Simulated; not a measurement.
Energy ranking of DyY₂O structures

Method: DFT PBE, scalar-relativistic, plane waves, PAW, and for the lanthanide a 4f-in-core norm-conserving potential. All cells share a 630 eV cutoff and Γ-centred k meshes spaced at most about 0.3 Å⁻¹ (about 0.25 or finer for metals, 2π included). No spin polarisation.

The zero of energy is the elements' standard structures at the same level (O₂ as a molecule); no fitted shifts are applied.

All energies are static (0 K, no zero-point motion). Larger cells and other orderings weren't all tried, so the list isn't exhaustive. For metals, differences of a few meV/atom aren't resolved. In Immm, R-3m, I4/mmm an odd number of valence electrons (the lanthanide is held trivalent, its 4f shell in the core) allows no gap without spin; another valence of the lanthanide, a larger cell or a magnetic state could open one.

Invented guesses were relaxed alike, and ends that match in structure were merged. ΔE counts from the first row. Coordination counts Dy or Y atoms around O (for each partner element, those within 1.25 times its shortest distance or 1.15 times the sum of covalent radii, where it is the nearest in units of that sum or under 1.3). The ends were matched against large subsets of the Crystallography Open Database and the Materials Project, so a missing match doesn't prove that a structure is unreported.

| # | reached from | type and space group | atoms | Å³/atom | coordination | ΔE (meV/atom) | gap on mesh (eV) | in databases |
| --- | --- | --- | --- | --- | --- | --- | --- | --- |
| 1 | random cell | Immm (No. 71) | 4 | 23.3 | O 6 | 0 | 0.00 | no match |
| 2 | LiGaO2 type (R-3m) | R-3m (No. 166) | 4 | 23.3 | O 6 | 34 | 0.00 | no match |
| 3 | random cell | I4/mmm (No. 139) | 4 | 22.7 | O 6 | 39 | 0.00 | no match |
| 4 | BaCoS2 type (Cmme), changed on relaxing | P4/nmm (No. 129) | 8 | 26.6 | O 5 | 121 | 0.00 | no match |

The lowest: Space group Immm (No. 71), orthorhombic, a = 3.587 Å, b = 4.772 Å, c = 10.912 Å. Y is surrounded by 2 O at 2.45 Å, 1 Y at 3.34 Å, 4 Dy at 3.42 Å, 6 Y at 3.59–3.66 Å and 1 Dy at 3.79 Å; Dy has 2 O at 2.39 Å, 8 Y at 3.42 Å, 2 Dy at 3.59 Å and 2 Y at 3.79 Å; O is surrounded by 2 Dy at 2.39 Å and 4 Y at 2.45 Å. Its energy over the elements is −1.39 eV/atom. Whether it is stable depends on the other phases of the system, which aren't compared here. An observed structure of this formula, if there is one, may be missing.

```cif
data_structure
_symmetry_space_group_name_H-M 'P 1'
_symmetry_Int_Tables_number 1
_cell_length_a 6.2189
_cell_length_b 6.2189
_cell_length_c 6.2189
_cell_angle_alpha 146.475
_cell_angle_beta 134.880
_cell_angle_gamma 57.366
_cell_volume 93.39
loop_
_atom_site_label
_atom_site_type_symbol
_atom_site_fract_x
_atom_site_fract_y
_atom_site_fract_z
_atom_site_occupancy
Y1 Y 0.65297 0.65297 0.00000 1
Y2 Y 0.34703 0.34703 0.00000 1
Dy1 Dy 0.00000 0.00000 0.00000 1
O1 O 0.50000 0.00000 0.50000 1
```

The second: Space group R-3m (No. 166), trigonal, a = 3.517 Å, c = 26.078 Å. Y is surrounded by 3 O at 2.45 Å, 9 Y at 3.41–3.52 Å and 3 Dy at 3.60 Å; Dy is surrounded by 6 Dy at 3.52 Å and 6 Y at 3.60 Å; O has 6 Y at 2.45 Å. Counting Dy or Y atoms around O, the first and the second both have O 6. Cells relaxed within their symmetry can be saddle points.

```cif
data_structure
_symmetry_space_group_name_H-M 'R-3m:H'
_symmetry_Int_Tables_number 166
_cell_length_a 3.5165
_cell_length_b 3.5165
_cell_length_c 26.0776
_cell_angle_alpha 90.000
_cell_angle_beta 90.000
_cell_angle_gamma 120.000
_cell_volume 279.27
loop_
_atom_site_label
_atom_site_type_symbol
_atom_site_symmetry_multiplicity
_atom_site_Wyckoff_symbol
_atom_site_fract_x
_atom_site_fract_y
_atom_site_fract_z
_atom_site_occupancy
Y1 Y 6 c 0.00000 0.00000 0.21916 1
Dy1 Dy 3 a 0.00000 0.00000 0.00000 1
O1 O 3 b 0.33333 0.66667 0.16667 1
```

Some structure types and database cells were kept out of the candidates from the start, so a known form may be missing.

The lanthanide is trivalent by construction, without f bands, f moments or other valences. The reference runs of the other elements, and any phases without the lanthanide, used 420 eV, which shifts energies against them by under 10 meV/atom. The lanthanide's reference is the lowest of its hcp, dhcp and fcc cells.
